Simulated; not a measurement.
A geometry of Zn away from equilibrium: step 17 of the relaxation of a generated cell, Zn placed in the AFLOW prototype A_hP4_194_f (as in C). Level of theory: r2SCAN (plane waves to 500 eV, PAW, scalar-relativistic). Γ-centred k-mesh 11×11×6 on the run's cell (coarser than for final values), Fermi–Dirac smearing 0.05 eV.

```xyz
4
Lattice="2.8841 0.0000 0.0000 -1.4421 2.4977 0.0000 0.0000 0.0000 8.4152" Properties=species:S:1:pos:R:3:forces:R:3 pbc="T T T" free_energy=-13301.735 pressure_GPa=6.2
Zn     0.0000     1.6652     0.9460    0.0000    0.0000   -0.1334
Zn     1.4421     0.8326     5.1536    0.0000    0.0000   -0.1334
Zn     1.4421     0.8326     7.4693    0.0000    0.0000    0.1334
Zn     0.0000     1.6652     3.2616    0.0000    0.0000    0.1334
```

Positions in Å, forces in eV/Å, free energy of the cell in eV (comparable only within this code, potentials and settings). Largest force: 0.13 eV/Å, on Zn1, Zn2, Zn3, Zn4 (atoms numbered as listed); the geometry lies 0.18 to 0.19 eV/atom (the two k-meshes of the run give this range) above the end of its relaxation.

No spin polarisation in the result.

The run could not lose the symmetry of its start: the end is stationary, and may be a saddle point rather than a minimum.

The end of the path is a generated cell of Zn: the first start was made by placing the elements on the sites of a structure type, and the end was not matched to a known phase here, so it may be hypothetical. A known form of Zn has the same space group but another cell.
